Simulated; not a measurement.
**A decomposition energy, worked out: ZrMo3C**

Theory: DFT PBE, scalar-relativistic, plane waves, PAW. All cells share a 420 eV cutoff and Γ-centred k meshes spaced about 0.3 Å⁻¹ or finer (0.25 for metals, 2π included). No spin polarisation.

The zero of energy is the elements' standard structures at the same level; no fitted shifts are applied.

These are static total energies at zero pressure. The reference form of C is held partly by dispersion forces, which this level lacks.

A trial structure of ZrMo3C (reached from: a cell proposed by chemical analogy; relaxed: space group P4/nmm (No. 129), a = 3.262 Å, c = 14.022 Å) has a formation energy of -0.285 eV/atom. At its composition the lowest mixture among the elements and 10 reference phases computed alike (others may be missing) consists of these:

```tsv
phase	source	ΔE_f (eV/atom)
Mo (solid)	element	0.000
ZrC (Fm-3m)	textbook type	-0.858
```

Task: Write the balanced decomposition and find its energy per atom, per formula unit and per mole of formula units.

Result: Balancing Zr, Mo and C gives ZrMo3C → 3 Mo + ZrC. The left side holds 5 atoms, and the products take 3/5 (Mo) and 2/5 (ZrC) of them. The mixture therefore lies at 3/5 × (0.000) + 2/5 × (-0.858) = -0.343 eV/atom. The reaction energy is -0.343 − (-0.285) = -0.058 eV/atom. Times 5 atoms that is -0.290 eV per ZrMo3C, and times 96.485 it is -28 kJ per mole of ZrMo3C. Decomposition is downhill, so the trial structure is unstable against this mixture.
